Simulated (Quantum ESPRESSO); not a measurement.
KHF2 (changed cell): field gradients at the nuclei

```xyz
8
Lattice="-2.7995 2.7995 3.3528 2.7995 -2.7995 3.3528 2.7995 2.7995 -3.3528" Properties=species:S:1:pos:R:3 pbc="T T T"
K      0.0000     0.0000     5.0293
K      0.0000     0.0000     1.6764
H      0.0000     2.7995     0.0000
H      2.7995     0.0000     0.0000
F      2.0212    -0.7783     3.3528
F      0.7783     3.5777     0.0000
F      0.7783     2.0212     3.3528
F      2.0212     0.7783     0.0000
```
The cell was made here from a computed Materials Project entry: F5 and its equivalents moved by 0.04 Å along (0.71, 0.71, 0.00), space group kept. The parent is KHF2 in I4/mcm; whether this form has been observed was not checked. Stability against distortions was not tested.

Convention: |Vzz| is the largest principal value, η_Q = (Vxx − Vyy)/Vzz, |C_Q| = |eQVzz/h|. Cores are frozen. Against all-electron runs on small test molecules, this scheme's |Vzz| missed by −3 to +1 % on H, −6 to +4 % (−29 % in KF) on F. The structure is static (0 K, no zero-point motion).

Quadrupole moments taken as inputs (sizes, barn, from the tables of PySCF and pymatgen): ³⁹K 0.0585, ²H 0.00286.

Question: What do the calculations give at each independent site (field gradients by PBE PAW (JTH datasets; density from pw.x of a modified build of Quantum ESPRESSO, gradients reconstructed from it by a script), 30 Ha, k-mesh 6×6×6 through Γ)?

Answer: 
```csv
site,site symmetry,Vzz (10²¹ V/m²),η_Q,∣C_Q∣ (MHz)
"K (atoms 1, 2)",422,under 0.2,–,under 0.27 (³⁹K)
"H (atoms 3, 4)",mmm,1.47,0.01,0.10 (²H)
"F (atoms 5, 6, 7, 8)",m2m,8.99,0.06,–
```
